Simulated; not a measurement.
Hypothetical TeO2 (fluorite) is sheared across one {100} plane: the third cell vector gains the shift, so faults repeat every 8.1 Å. The cut lies between planes 1.35 Å apart; the cell height is held.

```
CELL_PARAMETERS angstrom
      3.80838     0.00000     0.00000
      0.00000     3.80838     0.00000
      1.90419     1.90419     8.07879
ATOMIC_POSITIONS crystal
  Te 0.00000 0.00000 0.91667
  Te 0.33333 0.33333 0.25000
  Te 0.66667 0.66667 0.58333
  O  0.91667 0.41667 0.08333
  O  0.25000 0.75000 0.41667
  O  0.58333 0.08333 0.75000
  O  0.41667 0.91667 0.08333
  O  0.75000 0.25000 0.41667
  O  0.08333 0.58333 0.75000
```

In-plane vectors a = (3.808, 0.000) Å, b = (0.000, 3.808) Å, area 14.50 Å². The shift is s times the vector a (length 3.808 Å), so s = 1 restores the start. The shift is rigid: no atom relaxes. γ = [E(shift) − E(0)] / area.

Calculation: PBE (plane waves to 420 eV, PAW, scalar-relativistic). k mesh 8×8×8 (Γ-centred), Fermi-Dirac smearing 0.05 eV. E is the zero-smearing estimate. Stress is positive under compression; σ is the average over the whole cell, which differs from the local stress at the cut because the atoms are not relaxed. Faults lie only 8.1 Å apart, and holding the cell height and the atoms raises γ above its relaxed value. Left out: 5 of 12 points, with atoms too close for the PAW data. Spin-orbit coupling is left out, though Te is heavy. TeO2 was placed on the fluorite prototype; in this space group it isn't among the measured cells at hand, so it is a hypothetical phase, unless it forms under other conditions; the measured ambient cells at hand have space group No. 19 or 61 or 92. TeO2 was relaxed with its symmetry unable to fall. γ is measured from zero shift.

Predict the γ (meV/Å²) and σ normal to the fault (GPa) at s = 0.083, 0.167, 0.250, 0.750, 0.833, 0.917.


```
s      γ (meV/Å²)  σ normal to the fault (GPa)
-----  ----------  ---------------------------
0.083           4                          0.6
0.167          36                          4.9
0.250         157                         20.5
0.750         157                         20.5
0.833          36                          4.9
0.917           4                          0.6
```

(The slope of γ gives the shear force per area between the displaced halves; near zero shift its curvature is the stiffness of the cut against rigid sliding, not an elastic constant of the crystal.)
